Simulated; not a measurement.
Question: Name crystals whose computed values (r²SCAN (plane waves, PAW)) fall in these windows: B₀ by P(V) fit (GPa) 64 to 83; electron conductivity mass (mₑ) 2.0 to 2.8.

Answer: 

| crystal | B₀ by P(V) fit (GPa) | electron conductivity mass (mₑ) |
|---|---|---|
| SrMoO4, I4_1/a (Sr on 4a, Mo on 4b, O on 16f) | 72.6 | 2.4 |
Others may fit too.

Standing as an ambient phase not checked: SrMoO4, I4_1/a (Sr on 4a, Mo on 4b, O on 16f). The cell was relaxed under the symmetry of its start. Rows with no word on spin ran without spin polarisation. Scalar-relativistic: spin–orbit coupling is off unless named, which matters more the heavier the elements.

Potentials: the later of the program's two PAW sets.
